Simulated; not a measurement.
CoS2 in space group Pa-3 (No. 205; Co on 4a, S on 8c) under volume change, the unnamed program at the PBEsol level (PAW), shape and atoms relaxed at each volume.

| V (Å³/atom) | E − E(relaxed) (meV/atom) | P (GPa) |
|---|---|---|
| 11.913 | 52.0 | 16.24 |
| 12.306 | 20.8 | 9.41 |
| 12.699 | ___ | ___ |
| 13.091 | 0.0 | 0.00 |
| 13.484 | 4.7 | -3.57 |
| 13.877 | ___ | ___ |
| 14.269 | 37.8 | -9.60 |

Q: Complete the blanks.

A: 
- 13.877, E − E(relaxed) (meV/atom): 17.6
- 13.877, P (GPa): -6.87
- 12.699, E − E(relaxed) (meV/atom): 5.4
- 12.699, P (GPa): 4.52

Q: What does a third-order Birch–Murnaghan fit give for V₀, B₀ and B′?

A: V₀ = 13.09 Å³/atom, B₀ = 136 GPa, B′ = 4.8.

The workflow started from an entry of the Crystallography Open Database (COD, 295 K). Its standing as an ambient phase is unchecked. The PBEsol relaxation kept the symmetry of its start; its stability against distortions is not shown here. The final state is ferromagnetic, chosen from 2 collinear starts compared on coarse meshes (ties went to the first, and starts can fall back to one state), not a proven ground state. No Hubbard U is applied.

Potentials: the later of the program's two PAW sets.
